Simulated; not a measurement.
Consider the following.

AlN:
```cif
data_Al4N4
_chemical_formula_sum 'Al4 N4'
_space_group_name_H-M_alt 'Fm-3m'
_space_group_IT_number 225
_space_group_name_Hall '-F 4 2 3'
_cell_length_a 4.04527
_cell_length_b 4.04527
_cell_length_c 4.04527
_cell_angle_alpha 90.000
_cell_angle_beta 90.000
_cell_angle_gamma 90.000
loop_
_atom_site_label
_atom_site_type_symbol
_atom_site_symmetry_multiplicity
_atom_site_Wyckoff_symbol
_atom_site_fract_x
_atom_site_fract_y
_atom_site_fract_z
_atom_site_occupancy
Al1 Al 4 b 0.50000 0.50000 0.50000 1
N1 N 4 a 0.00000 0.00000 0.00000 1
```
(The calculation used a cell of 2 atoms; values per cell refer to that cell.)

This is the PBEsol-relaxed structure.

**Question.** All from plane-wave PAW PBEsol, unless another level is named. Estimate the Poisson's ratio.

**Answer.** 0.16.

**Question.** Predict the elastic constants (relaxed ions, GPa).

**Answer.** C11 = 453, C12 = 168, C44 = 312.

This is a known high-pressure phase of the composition, computed here at zero pressure and temperature. The PBEsol relaxation kept the symmetry of its start; whether a distortion lowers the energy is not shown.

Potentials: the later of the program's two PAW sets.
